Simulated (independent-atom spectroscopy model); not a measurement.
**Er₅Pb₃: electron backscattering and penetration**

Material: Er₅Pb₃, density 10.491 g/cm³ (from a DFT-relaxed cell). Monte Carlo simulation with 6000 electron tracks, free-atom Dirac elastic cross sections and the Joy-Luo stopping power; no straggling, secondaries or channelling.

Beam tilt 30° from the normal.

| beam (keV) | backscatter coefficient | mean exit energy / beam energy | depth holding 99 % of tracks (nm) | median deposition depth (nm) | radius holding 90 % of exits (nm) |
| --- | --- | --- | --- | --- | --- |
| 7 | 0.48 | 0.77 | 200 | 54 | 98 |
| 20 | 0.51 | 0.78 | 930 | 260 | 490 |
| 25 | 0.51 | 0.78 | 1400 | 370 | 710 |

Run: 1.0 s of CPU time on 1 thread of Intel(R) Xeon(R) Processor @ 2.60GHz (shared host), peak memory 0.87 GiB.
